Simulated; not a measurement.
HfSi$_{2}$:
```
HfSi2
1.0
    1.84204    -7.29222     0.00000
    1.84204     7.29222     0.00000
    0.00000     0.00000     3.65934
Si Hf
4 2
Direct
  0.55438   0.44562   0.75000
  0.44562   0.55438   0.25000
  0.25025   0.74975   0.75000
  0.74975   0.25025   0.25000
  0.89455   0.10545   0.75000
  0.10545   0.89455   0.25000
```

Relaxed with PBE.

Task: Decompose the optical modes at the zone centre into irreducible representations, and say which are infrared and Raman allowed.

Result: Point group mmm: Γ_opt = 3Ag + 3B1g + 2B1u + 2B2u + 3B3g + 2B3u. Infrared: B1u, B2u, B3u. Raman: Ag, B1g, B3g.

Task: Assign frequencies (DFPT, plane-wave PAW PBE).

Result: B3g 107, B1g 109, Ag 152, B3u 181, B1u 186, B2u 195, B1g 271, B3g 280, Ag 295, B2u 302, B1u 311, Ag 321, B3u 322, B1g 324, B3g 429 cm⁻¹.

Subscripts of B labels follow the axes of the standard setting.

Space group Cmcm. The PBE relaxation kept the symmetry of its start; of distortions, only those at the zone centre were tested. The run is not spin-polarised. As this level gives no gap, phonon frequencies hold no LO–TO term and depend on the k-mesh and smearing (Fermi–Dirac, 0.1 eV here). Spin–orbit coupling is left out wherever it is not named.

Potentials: the later of the program's two PAW sets.
